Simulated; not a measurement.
A starting guess for NbSiB:

```yaml
crystal:
  lattice:
    - [1.54430, -6.72950, 0.00000]
    - [1.54430, 6.72950, 0.00000]
    - [0.00000, 0.00000, 2.98330]
  atoms:
    - { symbol: Si, position: [0.69871, 0.30129, 0.25000] }
    - { symbol: Si, position: [0.30129, 0.69871, 0.75000] }
    - { symbol: B, position: [0.46636, 0.53364, 0.75000] }
    - { symbol: B, position: [0.53364, 0.46636, 0.25000] }
    - { symbol: Nb, position: [0.08953, 0.91047, 0.75000] }
    - { symbol: Nb, position: [0.91047, 0.08953, 0.25000] }
```

### Question
What pressure and largest force component does plane-wave PAW PBEsol find here?

### Answer
39.3 GPa and 3.98 eV/Å.

### Question
Cell and atoms are relaxed under the start's symmetry. What changes?

### Answer
The volume grows by 12.1 % and the energy changes by -237 meV/atom; space group Cmcm. Structure at the end of this first relaxation, on a coarse k-mesh:
```yaml
crystal:
  lattice:
    - [1.63613, -6.70787, 0.00000]
    - [1.63613, 6.70787, 0.00000]
    - [0.00000, 0.00000, 3.16742]
  atoms:
    - { symbol: Si, position: [0.70223, 0.29777, 0.25000] }
    - { symbol: Si, position: [0.29777, 0.70223, 0.75000] }
    - { symbol: B, position: [0.46705, 0.53295, 0.75000] }
    - { symbol: B, position: [0.53295, 0.46705, 0.25000] }
    - { symbol: Nb, position: [0.09747, 0.90253, 0.75000] }
    - { symbol: Nb, position: [0.90253, 0.09747, 0.25000] }
```

The start of the workflow was typed in or built on a structure type; neither database checked (COD, Materials Project) lists it. Whether it is the stable phase at ambient conditions was not checked. The PBEsol relaxation kept the symmetry of its start; its stability against distortions is not shown here. No spin polarisation was allowed.

Potentials: the later of the program's two PAW sets.
